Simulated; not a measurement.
The relaxed structure here is a generated cell of TaAs: the first start was made by placing the elements on the sites of a structure type, and the end was not matched to a known phase here, so it may be hypothetical. Known forms of TaAs include space group No. 109.

A relaxed structure of TaAs. Space group Cmce (No. 64). These are r2SCAN (plane waves to 500 eV, PAW, scalar-relativistic) values and carry that method's errors.

Space group Cmce (No. 64); a = 7.297 Å, b = 6.172 Å, c = 6.174 Å, α = β = γ = 90.00°

| atom | site | symmetry | x | y | z |
|---|---|---|---|---|---|
| Ta | 8d | 2.. | 0.1886 | 0.0000 | 0.0000 |
| As | 8f | m.. | 0.0000 | 0.1663 | 0.3346 |
(The calculation used a cell of 8 atoms; values per cell refer to that cell.)

For TaAs, the volume per atom is 17.38 Å³ and the band gap is zero (metallic). The density of states at the Fermi level comes out as about 0.18 states/eV/atom (0.05 eV Fermi–Dirac broadening, 10×10×8 k-mesh). The shortest distances is As–Ta 2.68 Å; Ta–Ta 2.75 Å; As–As 2.90 Å. The k-mesh comes out as 10×10×8.

Band energies at high-symmetry points (eV from the Fermi level; labels of this space group; no spin-orbit coupling), from −5 eV up to 3.3 eV:

```csv
point,energies
Γ,-4.27 -3.74 -3.70 -3.40 -3.09 -2.51 -1.48 -1.24 -0.97 0.03 0.87 0.90 1.11 1.31 2.11 2.11 2.65 2.72 2.78 2.96
Y,-4.76 -4.71 -4.65 -4.29 -4.26 -3.11 -1.81 -1.65 -1.53 -1.49 -1.33 -0.57 0.11 0.72 0.96 1.21 1.44 1.63 1.99 2.08 2.47 2.74 2.76 3.02
F0,-4.48 -4.34 -4.21 -3.91 -3.14 -2.17 -1.82 -1.59 -1.55 -0.94 -0.56 -0.10 0.68 1.17 1.25 1.62 1.84 2.06 2.24 2.50 2.59 2.74 3.10
Δ0,-4.48 -4.34 -4.21 -3.91 -3.14 -2.17 -1.82 -1.59 -1.55 -0.94 -0.56 -0.10 0.68 1.17 1.25 1.62 1.84 2.06 2.24 2.50 2.59 2.74 3.10
Z,-4.96 -4.96 -4.82 -4.82 -3.52 -3.52 -2.97 -2.97 -1.82 -1.82 -1.25 -1.25 -1.22 -1.22 1.05 1.05 1.69 1.69 2.78 2.78 2.83 2.83
B0,-4.12 -4.12 -3.38 -3.38 -3.20 -3.20 -1.85 -1.85 -1.01 -1.01 -0.82 -0.82 0.91 0.91 1.87 1.87 1.97 1.97 2.52 2.52 3.13 3.13
G0,-4.12 -4.12 -3.38 -3.38 -3.20 -3.20 -1.85 -1.85 -1.01 -1.01 -0.82 -0.82 0.91 0.91 1.87 1.87 1.97 1.97 2.52 2.52 3.13 3.13
T,-4.08 -4.08 -3.39 -3.39 -3.07 -3.07 -1.85 -1.85 -0.97 -0.97 -0.68 -0.68 0.65 0.65 1.77 1.77 2.08 2.08 2.59 2.59 3.14 3.14
```

The calculation was run without spin polarisation, so magnetic order was not tested.

It was reached from a disturbed copy of a Fd-3m (No. 227) cell (AFLOW prototype AB_cF16_227_a_b (B32, as in NaTl)), against which it lies -0.58 eV/atom.
